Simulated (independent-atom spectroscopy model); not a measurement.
# Ion backscattering of Rb₂LiScCl₆

Material: Rb₂LiScCl₆, density 2.701 g/cm³ (from a DFT-relaxed cell). Calculated for a thin film: kinematic factor at the mean atomic weight, Rutherford cross section in the laboratory frame with L'Ecuyer screening, area = atoms × cross section. Energy loss, isotope splitting and nuclear resonances are left out, resolution is ideal, and atoms about as light as the ion give no peak.

Input settings:

```yaml
task: "rbs"
elements: ["Rb", "Li", "Sc", "Cl"]
counts: [2, 1, 1, 6]
density: 2.701   # g/cm^3
ion: "He"
ion_energy: 2.0   # MeV
scattering_angle: 160   # deg
```

Conditions: 2 MeV ⁴He ions, scattering angle 160°.

| energy (keV) | assignment | relative intensity | kinematic factor | cross section (b/sr) |
| --- | --- | --- | --- | --- |
| 155 | Li | 0.15 | 0.0773 | 0.00575 |
| 1288 | Cl | 62.3 | 0.6441 | 0.388 |
| 1415 | Sc | 16.0 | 0.7073 | 0.597 |
| 1668 | Rb | 100.0 | 0.8338 | 1.87 |
